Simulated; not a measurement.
The relaxed structure here is a generated cell of Ir: the first start was made by a random draw of sites in a space group, and the end was not matched to a known phase here, so it may be hypothetical. Known forms of Ir include space group No. 225.

A relaxed structure of Ir. Space group P6₃/mmc (No. 194). Method: PBEsol (plane waves to 420 eV, PAW, scalar-relativistic).

```cif
data_Ir2
_chemical_formula_sum 'Ir2'
_space_group_name_H-M_alt 'P 1'
_space_group_IT_number 1
_cell_length_a 3.81992
_cell_length_b 3.81992
_cell_length_c 2.66011
_cell_angle_alpha 90.000
_cell_angle_beta 90.000
_cell_angle_gamma 120.000
loop_
_space_group_symop_operation_xyz
  'x, y, z'
loop_
_atom_site_label
_atom_site_type_symbol
_atom_site_fract_x
_atom_site_fract_y
_atom_site_fract_z
_atom_site_occupancy
Ir1 Ir 0.66667 0.33333 0.75000 1
Ir2 Ir 0.33333 0.66667 0.25000 1
```

- Volume per atom: 16.81 Å³
- Band gap: no gap (metallic)
- Density of states at the Fermi level: about 1.3 states/eV/atom (0.05 eV Fermi–Dirac broadening, 14×14×17 k-mesh)
- Shortest distances: Ir–Ir 2.58 Å
- k-mesh: 14×14×17

No spin polarisation in the result.

The run could not lose the symmetry of its start: the end is stationary, and may be a saddle point rather than a minimum.

All atoms sit on sites fixed by symmetry, so only the cell could relax.
